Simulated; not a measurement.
Values for one crystal, relaxed and computed with plane-wave PAW PBEsol; other levels are named.

Volume per atom: 24.79 Å³
Band gap: 0.81 eV (indirect)
Mechanical stability: stable (all eigenvalues of C positive)
Electron effective mass with spin–orbit coupling: 0.14, 0.14, 1.1 mₑ (principal values)
Gap with spin–orbit coupling: 0.63 eV
Poisson's ratio: 0.23
Elastic constants (relaxed ions, GPa): C11 = 111, C12 = 26.3, C13 = 28.3, C33 = 94.9, C44 = 28.6, C66 = 44.5

### Question
Pick the material that matches.
A. ZnO, wurtzite
B. BaZrO3, cubic perovskite
C. Ca4Sb2O, I4/mmm (Ca on 4e, Ca on 4c, Sb on 4e, O on 2b)
D. WO3, P6/mmm (W on 3f, O on 6l, O on 3g)

### Answer
C, Ca4Sb2O, I4/mmm (Ca on 4e, Ca on 4c, Sb on 4e, O on 2b)

The workflow started from a Materials Project entry (that database holds measured and hypothetical structures alike); the Crystallography Open Database files this formula in space group No. 139, but the cells were not matched. Whether it is the stable phase at ambient conditions was not checked. The PBEsol relaxation kept the symmetry of its start; its stability against distortions is not shown here. Scalar-relativistic: spin–orbit coupling is off unless named, which matters more the heavier the elements.

Potentials: the later of the program's two PAW sets.
